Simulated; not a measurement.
# Alloying YSi with Ga

These are results of DFT PBE, scalar-relativistic, plane waves, PAW, not measurements. Run with 420 eV cutoff, 8×8×8 k-mesh, Gaussian smearing of 0.10 eV, no spin polarisation.

Reference structure (relaxed):

```
Y Si
1.0
     2.14004   -5.27867    0.00000
     4.28008    0.00000   -3.84253
     4.28008    0.00000    3.84253
Y Si
4 4
Direct
  0.28063 0.30484 0.55484
  0.28063 0.80484 0.05484
  0.71937 0.69516 0.44516
  0.71937 0.19516 0.94516
  0.84755 0.16311 0.41311
  0.84755 0.66311 0.91311
  0.15245 0.83689 0.58689
  0.15245 0.33689 0.08689
```

Ga takes some of the 4 Y sites (atoms counted from 1 in the order above); cell and atoms are relaxed within the symmetry of each ordered start. The mixing energy is per mixed site over the two end members in this structure and cell, which needn't be the stable phases, so a gain doesn't show that the mixture is stable. These are small ordered cells, not random alloys.

(1) Give the relaxed cell with Ga on sites 3.

## Answers

(1)
```xyz
8
Lattice="2.1741 -5.1725 0.0000 4.3766 0.0113 -3.7412 4.3766 0.0113 3.7412" Properties=species:S:1:pos:R:3 pbc="T T T"
Y     4.3795   -1.4411    0.8743
Y     4.3795   -1.4411   -2.7449
Ga    6.5516   -3.5449   -0.9353
Y     6.5406   -3.7326    2.8059
Si    4.3665   -4.4066    0.9020
Si    8.7432   -4.3954    0.9687
Si    6.6086   -0.7713   -0.9353
Si    2.1401   -0.8668   -0.9353
```
Mixing energy 146.0 meV/site, space group Cm (8).

Cost: 3 runs of about 8.9 core-minutes in all, on Intel Xeon 6975P-C (Granite Rapids) (shared hosts).